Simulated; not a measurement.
## BaPtSb-type AcCuSi

Computed with an electronic-structure code (plane waves, PAW, 600 eV cutoff): PBEsol, scalar-relativistic, no spin polarisation, Γ-centred 8×8×8 mesh, 0.05 eV Gaussian smearing; PAW files: the program's generated set soft_2.

```cif
data_structure
_symmetry_space_group_name_H-M 'P-6m2'
_symmetry_Int_Tables_number 187
_cell_length_a 4.1994
_cell_length_b 4.1994
_cell_length_c 4.3950
_cell_angle_alpha 90.000
_cell_angle_beta 90.000
_cell_angle_gamma 120.000
_cell_volume 67.12
loop_
_atom_site_label
_atom_site_type_symbol
_atom_site_symmetry_multiplicity
_atom_site_Wyckoff_symbol
_atom_site_fract_x
_atom_site_fract_y
_atom_site_fract_z
_atom_site_occupancy
Ac1 Ac 1 a 0.00000 0.00000 0.00000 1
Cu1 Cu 1 f 0.66667 0.33333 0.50000 1
Si1 Si 1 d 0.33333 0.66667 0.50000 1
```

The start was a prototype's sites filled with these elements, not a measured cell.

The cell above was scaled in volume, and shape and atoms were relaxed at each volume within its symmetry. Energies are counted from the cell above.

Cell and atoms are those of this level's equilibrium.

| V (Å³/atom) | ΔE (meV/atom) | P (GPa) |
| --- | --- | --- |
| 21.48 | 9.5 | 3.6 |
| 21.93 | 2.2 | 1.7 |
| 22.37 | 0.0 | -0.1 |
| 22.82 | 2.4 | -1.6 |
| 23.27 | 9.0 | -3.0 |

Question: What do the points give for the equilibrium volume, the bulk modulus and its pressure derivative (third-order Birch–Murnaghan)?

Answer: V0 = 22.36 Å³/atom, B0 = 83 GPa, B0′ = 3.9.

B0·V0 = 82.9 GPa × 22.36 Å³ = 11.57 eV/atom sets the scale: near the minimum ΔE ≈ ½ B0 V0 x², with x = V/V0 − 1, and a pressure of 0.8 GPa squeezes the volume by about 1 %. At the ends of the curve: x = −3.9 % predicts 8.9 meV/atom and the run gives 9.5; x = +4.1 % predicts 9.6 meV/atom and the run gives 9.0. Compression costs more and expansion less than the parabola says, since the crystal stiffens as it shrinks; B0′ measures that.

Spin–orbit coupling, which matters for such heavy elements, is left out. The run is a metal.

Wall-clock times with 3 atoms in the input, where recorded: PBEsol fixed-volume relaxation (4 runs), 14 to 22 s each; PBEsol single point, 34 s. They ran on 4 threads of Arm Neoverse V1. Launch command: `dft run input.yaml --threads 4 --pin off --max-ram 4096MiB --backend cpu --events-out ev --progress --plain --runs-dir out`. The times give a sense of scale, and aren't a controlled comparison. The hosts were shared, and the program was a development build.
